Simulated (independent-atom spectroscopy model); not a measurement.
**Data sheet for Ag₂CO₃ from an independent-atom model**

Density 6.074 g/cm³ (from a cell in the Crystallography Open Database); formula mass 276 g/mol; mass fractions Ag 78.2 %, C 4.4 %, O 17.4 %.

**Core-loss edges.** Simulated for a thin specimen: atoms × partial cross section (first Born approximation, Dirac-Hartree-Slater continuum), single scattering, no white lines or giant resonances. Listed are K, p, d and f edges from 35 to 3200 eV; where a pair is split by more than 0.35 of the window only the lower edge is given, and overlap of windows is ignored.

Conditions: 200 keV beam, collection semi-angle 10 mrad, window 100 eV.

```csv
edge (eV),assignment,relative intensity,cross section (b)
58,"Ag N2,3",100.0,45400
284,C K,5.3,4840
368,"Ag M4,5",25.7,11700
532,O K,4.4,1320
573,"Ag M2,3",3.0,1370
```

**X-ray fluorescence.** Calculated with the Sherman equation for a thick sample under monochromatic light: primary fluorescence only, ideal detector. Only a fixed set of main lines is modelled (Kα, Kβ; from Sc Lℓ, Lη, Lα, Lβ1-4,6,15, Lγ1-3; from Gd Mα and Mβ, which are rough), and Siegbahn partners within 80 eV are merged at their weighted mean. Lines under 1 keV or 0.3 % are left out.

Conditions: 22.163 keV photons, incidence 30°, take-off 60° from the surface.

| energy (keV) | assignment | relative intensity | depth (μm) |
| --- | --- | --- | --- |
| 2.634 | Ag Lℓ | 2.8 | 2.2 |
| 2.806 | Ag Lη | 0.94 | 2.6 |
| 2.984 | Ag Lα1,2 | 100.0 | 3.0 |
| 3.151 | Ag Lβ1 | 42.1 | 3.5 |
| 3.223 | Ag Lβ3,4 | 28.2 | 3.7 |
| 3.256 | Ag Lβ6 | 0.88 | 3.8 |
| 3.348 | Ag Lβ2,15 | 12.1 | 4.0 |
| 3.520 | Ag Lγ1 | 1.7 | 1.5 |
| 3.747 | Ag Lγ2,3 | 1.8 | 1.3 |

The depth is the 1/e sampling depth of each line in this geometry.

**Photon attenuation.** Computed as the mass-weighted sum of elemental attenuation coefficients from the Elam tables.

```csv
hν (keV),μ/ρ (cm²/g),half-value layer (mm),photo (%),coherent (%),incoherent (%)
3.19,379.1,0.00301,98.7,1.3,0.0
5,587.2,0.00194,99.4,0.6,0.0
15,31.63,0.0361,95.5,4.2,0.3
17.48,20.89,0.0546,94.2,5.3,0.5
80,2.110,0.541,88.9,5.1,5.9
140.5,0.5240,2.18,70.3,7.7,22.1
200,0.2594,4.40,51.0,8.1,40.9
300,0.1453,7.85,28.8,6.7,64.6
470,0.09614,11.9,13.0,4.2,82.7
523,0.08908,12.8,10.7,3.7,85.5
```

**Photoelectron survey.** Peak areas are calculated for a homogeneous solid (computed cross sections, dipole angular factors, TPP-2M paths, tabulated binding energies of the elements, no chemical shifts). The TPP-2M gap parameter is set to 0, which shortens the paths if the solid is an insulator. At this photon energy non-dipole terms are ignored and TPP-2M is extrapolated. Listed are full shells bound by more than 14 eV, with kinetic energy above 150 eV and area above 1 % of the strongest (a doublet is listed only if both partners pass the cuts on binding and kinetic energy, and then whole if its stronger partner passes 1 %); Auger lines and the 2s levels of N, O and F are left out, and shallow levels are bands in real solids.

Conditions: photon energy 2984.3 eV, 90° between source and analyser.

```
binding energy (eV)  assignment  relative intensity
               58.3    Ag 4p3/2                18.8
               63.7    Ag 4p1/2                10.1
               97.0       Ag 4s                11.4
              284.2        C 1s                 3.8
              368.3    Ag 3d5/2                59.0
              374.0    Ag 3d3/2                41.6
              532.0        O 1s                33.6
              573.0    Ag 3p3/2               100.0
              603.8    Ag 3p1/2                52.1
              719.0       Ag 3s                47.5
```
